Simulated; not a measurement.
CaTiO3 in space group Pnma (No. 62; Ca on 4c, Ti on 4b, O on 4c, O on 8d) at seven volumes, plane-wave PAW PBEsol, shape and atoms relaxed at each. One row is withheld.

```
V (Å³/atom)  P (GPa)  gap on the k-mesh (eV)
-----------  -------  ----------------------
10.023         21.42                    2.56
10.353         13.13                    2.52
10.684          6.05                    2.47
11.014          0.00                    2.43
11.345         -5.17                    2.38
11.675         -9.57                    2.33
12.005             ?                       ?
```

### Question
Fit the shown pressures and predict the withheld one.

### Answer
P = (3/2)B₀(x^(7/2) − x^(5/2))[1 + (3/4)(B′ − 4)(x − 1)] with x = (V₀/V)^(2/3). Least squares on the six rows gives V₀ = 11.014 Å³/atom, B₀ = 186 GPa, B′ = 4.23. At V = 12.005, x = 0.9442 and P = -13.36 GPa. The run itself gave -13.32 GPa.

### Question
Do the same for the gap.

### Answer
A parabola in y = ln(V/V₀) gives E_g = 2.43 + (-1.6)y + (-2)y² eV; at y = 0.0862 that is 2.28 eV. The run gave 2.25 eV.

The workflow started from a Materials Project entry (that database holds measured and hypothetical structures alike); the Crystallography Open Database files this formula in space group No. 62, but the cells were not matched. Whether it is the stable phase at ambient conditions was not checked. The PBEsol relaxation kept the symmetry of its start; phonons on a q-mesh show no instability at the zero-pressure volume, and were not computed at the others. The stretched cells were kept in the non-polar Pnma structure, though stretching can turn such a titanate polar. The run is not spin-polarised.

Potentials: the earlier of the program's two PAW sets. The files were generated under PBE; for other functionals the program regenerates the frozen cores, and for LDA and PBEsol the local potential too.
